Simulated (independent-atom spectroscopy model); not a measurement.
**X-ray reflectivity of ZrN / Pt / Ti / InP**

Model calculation of the specular X-ray reflectivity by Parratt recursion with Névot-Croce roughness and Henke factors; no beam divergence or background; θ is the grazing angle of incidence, not 2θ. Photon energy 10000 eV; layers from the top.

```
layer  density (g/cm³)  thickness (nm)  roughness of its top (nm)
  ZrN             6.36            50.9                       0.18
   Pt            20.24              18                       0.27
   Ti             4.06            16.9                       0.84
  InP             4.81       substrate                       0.31
```

(θ (°), log₁₀ R): (0.060, -0.01), (0.070, -0.01), (0.080, -0.01), (0.090, -0.01), (0.100, -0.01), (0.110, -0.01), (0.120, -0.01), (0.130, -0.02), (0.140, -0.02), (0.150, -0.02), (0.160, -0.02), (0.170, -0.02), (0.180, -0.03), (0.190, -0.03), (0.200, -0.03), (0.210, -0.03), (0.220, -0.04), (0.230, -0.04), (0.240, -0.05), (0.250, -0.06), (0.260, -0.08), (0.270, -0.12), (0.280, -0.33), (0.290, -0.35), (0.300, -0.62), (0.310, -0.85), (0.320, -0.34), (0.330, -0.54), (0.340, -1.11), (0.350, -0.44), (0.360, -0.34), (0.370, -0.50), (0.380, -0.77), (0.390, -0.49), (0.400, -0.36), (0.410, -0.41), (0.420, -0.62), (0.430, -0.67), (0.440, -0.50), (0.450, -0.49)

The reflectivity stays below one half from 0.28° on. Away from its ends the grid shows 4 minima deeper than 0.02 in log₁₀ R, and log₁₀ R is -0.5 at 0.45°.
